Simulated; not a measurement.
An input (plane waves, PAW) for AlB2-type RaSi2 that has something wrong with it:

```yaml
crystal:
  lattice:
    - [4.109695718101, 2.88673510879e-11, 0.0]
    - [-2.054847859075, 3.559100893685, 0.0]
    - [0.0, 0.0, 5.2683436168]
  atoms:
    - { symbol: Ra, position: [0.0, 0.0, 0.0] }
    - { symbol: Si, position: [0.3333333333333, 0.6666666666667, 0.5] }
    - { symbol: Si, position: [0.6666666666667, 0.3333333333333, 0.5] }
basis:
  ecutwfc: 600
  ecutrho_ratio: 5
kpoints:
  mp_grid: { grid: [8, 8, 6] }
hamiltonian:
  xc: pbesol
scf:
  occupations: { method: gaussian, width: 0.05 }
  max_iter: 60
output:
  forces: true
  stress: true
magnetization:
  spin_polarized: many
```

Launched as:
```sh
dft run input.yaml --threads 4 --pin off --max-ram 4096MiB --backend cpu --events-out ev --progress --plain --runs-dir out
```

Question: What is wrong with it?

Answer: A value of the wrong type. Against the sound input: magnetization.spin_polarized: "many" (the cap on iterations is only a precaution).

What the program printed:

```
Error: YAML parse error: error: line 24 column 19: invalid boolean (strict mode expects true/false)
  --> <input>:24:19
   |
```

The input was refused before any iteration. It ran for 0.02 s on 4 threads of Arm Neoverse V2, with other jobs on the host, peak memory 0.022 GiB. The run before the change (PBEsol, 600 eV, 8×8×6 mesh) gave:

```tsv
run	P (GPa)	gap on the mesh (eV)	cell moment (μB)	largest force component (eV/Å)
sound	0.0	metal	–	0.000
```

This is a trial structure made by placing the elements on a prototype's sites, so it needn't be the stable form.
